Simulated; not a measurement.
Given:

AlBN₂:
```
CELL_PARAMETERS angstrom
     -2.04375     2.04375     3.80859
      2.04375    -2.04375     3.80859
      2.04375     2.04375    -3.80859
ATOMIC_POSITIONS crystal
  Al 0.75000 0.25000 0.50000
  Al 0.00000 0.00000 0.00000
  B  0.25000 0.75000 0.50000
  B  0.50000 0.50000 0.00000
  N  0.18185 0.12500 0.55685
  N  0.87500 0.43185 0.05685
  N  0.56815 0.62500 0.44315
  N  0.37500 0.81815 0.94315
```

This is the PBEsol-relaxed structure. Cartesian axes are those of the cell as given.

**Question.** All from plane-wave PAW PBEsol, unless another level is named. Estimate the highest zone-centre frequency (without LO–TO term).

**Answer.** 869 cm⁻¹.

**Question.** And the Young's modulus?

**Answer.** 435 GPa.

**Question.** And the piezoelectric stress constants (proper, relaxed ions, C/m²)?

**Answer.** e14 = e25 = -0.08, e36 = -0.95.

Space group I-42d (chalcopyrite). The start of the workflow was typed in or built on a structure type; neither database checked (COD, Materials Project) lists it. Whether it is the stable phase at ambient conditions was not checked. Symmetry was held in the PBEsol relaxation; of distortions, only those at the zone centre were tested.

Potentials: the earlier of the program's two PAW sets. The files were generated under PBE; for other functionals the program regenerates the frozen cores, and for LDA and PBEsol the local potential too.
